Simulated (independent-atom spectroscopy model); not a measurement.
Sr₂NiMoO₆: calculated X-ray and electron spectroscopy data

Density 5.786 g/cm³ (from a cell in the Crystallography Open Database); formula mass 426 g/mol; mass fractions Sr 41.1 %, Ni 13.8 %, Mo 22.5 %, O 22.5 %.

**Photoelectron survey.** Simulated without chemical shifts from Dirac-Slater cross sections, dipole angular factors and TPP-2M paths; analyser transmission is flat. The TPP-2M gap parameter is set to 0, which shortens the paths if the solid is an insulator. Listed are full shells bound by more than 14 eV, with kinetic energy above 150 eV and area above 1 % of the strongest (a doublet is listed only if both partners pass the cuts on binding and kinetic energy, and then whole if its stronger partner passes 1 %); Auger lines and the 2s levels of N, O and F are left out, and shallow levels are bands in real solids.

Conditions: photon energy 1486.7 eV, 60° between source and analyser.

```
binding energy (eV)  assignment  relative intensity
               20.1    Sr 4p3/2                 7.9
               21.6    Sr 4p1/2                 4.1
               35.5    Mo 4p3/2                 6.6
               37.6    Mo 4p1/2                 3.4
               38.9       Sr 4s                 4.6
               63.2       Mo 4s                 3.4
               66.2    Ni 3p3/2                10.9
               68.0    Ni 3p1/2                 5.7
              110.8       Ni 3s                 6.7
              134.2    Sr 3d5/2                42.1
              136.0    Sr 3d3/2                29.0
              227.9    Mo 3d5/2                37.4
              231.1    Mo 3d3/2                25.7
              270.0    Sr 3p3/2                59.0
              280.3    Sr 3p1/2                30.2
              358.7       Sr 3s                24.6
              394.0    Mo 3p3/2                37.2
              411.6    Mo 3p1/2                18.7
              506.3       Mo 3s                14.0
              532.0        O 1s               100.0
              852.7    Ni 2p3/2                58.2
              870.0    Ni 2p1/2                29.5
             1008.6       Ni 2s                18.2
```

**Core-loss edges.** Simulated for a thin specimen: atoms × partial cross section (first Born approximation, Dirac-Hartree-Slater continuum), single scattering, no white lines or giant resonances. Listed are K, p, d and f edges from 35 to 3200 eV; where a pair is split by more than 0.35 of the window only the lower edge is given, and overlap of windows is ignored.

Conditions: 300 keV beam, collection semi-angle 20 mrad, window 200 eV.

| edge (eV) | assignment | relative intensity | cross section (b) |
| --- | --- | --- | --- |
| 36 | Mo N2,3 | 71.6 | 132000 |
| 66 | Ni M2,3 | 22.6 | 41500 |
| 134 | Sr M4,5 | 100.0 | 91800 |
| 228 | Mo M4,5 | 27.0 | 49600 |
| 270 | Sr M2,3 | 10.8 | 9890 |
| 394 | Mo M2,3 | 3.2 | 5960 |
| 532 | O K | 8.3 | 2550 |
| 853 | Ni L2,3 | 1.8 | 3330 |
| 1940 | Sr L2,3 | 0.55 | 504 |
| 2520 | Mo L3 | 0.095 | 175 |

**Electron-excited X-ray lines.** Line intensities are computed for a thin foil, without absorption or detector efficiency. Only a fixed set of main lines is modelled (Kα, Kβ; from Sc Lℓ, Lη, Lα, Lβ1-4,6,15, Lγ1-3; from Gd Mα and Mβ, which are rough), and Siegbahn partners within 80 eV are merged at their weighted mean. Lines under 0.5 % are left out.

Conditions: 200 keV beam, spectrum up to 40 keV.

```
energy (keV)  assignment  relative intensity
       0.525     O Kα1,2               100.0
       0.743       Ni Lℓ                 2.2
       0.760       Ni Lη                0.56
       0.851    Ni Lα1,2                29.6
       0.868      Ni Lβ1                 8.1
       0.940    Ni Lβ3,4                 1.6
       1.582       Sr Lℓ                 2.7
       1.649       Sr Lη                 1.0
       1.806    Sr Lα1,2                68.0
       1.872      Sr Lβ1                29.2
       1.943    Sr Lβ3,4                 4.0
       2.016       Mo Lℓ                 1.3
       2.196    Sr Lγ2,3                0.51
       2.293    Mo Lα1,2                35.4
       2.395      Mo Lβ1                12.8
       2.467    Mo Lβ3,4                 2.8
       2.518   Mo Lβ2,15                 1.2
       7.472    Ni Kα1,2                31.7
       8.265    Ni Kβ1,3                 4.3
      14.142    Sr Kα1,2                39.8
      15.832    Sr Kβ1,3                 6.3
      16.085      Sr Kβ2                0.81
      17.374      Mo Kα2                 5.4
      17.479      Mo Kα1                10.2
      19.601    Mo Kβ1,3                 2.6
```

**X-ray optical constants.** Calculated from Henke scattering factors for independent atoms, n = 1 − δ + iβ; rough below about 100 eV and near edges. The attenuation length counts photoabsorption alone, and no critical angle is given where β exceeds 0.3 δ.

```csv
hν (eV),δ,β,attenuation length (μm),critical angle (°)
76.1,7.283e-02,3.235e-02,0.0401,–
91.84,4.985e-02,1.968e-02,0.0546,–
192,1.063e-02,6.756e-03,0.0761,–
929.7,1.053e-03,3.660e-04,0.290,–
1030,8.870e-04,2.685e-04,0.357,–
1350,5.337e-04,1.064e-04,0.687,1.87
1486.7,4.385e-04,7.614e-05,0.872,1.70
1740,3.115e-04,4.384e-05,1.29,1.43
2293.2,1.838e-04,4.259e-05,1.01,1.10
8047.8,1.660e-05,6.237e-07,19.7,0.330
17479.3,3.501e-06,1.567e-07,36.0,0.152
```

The total electron density is 1.59 per Å³.
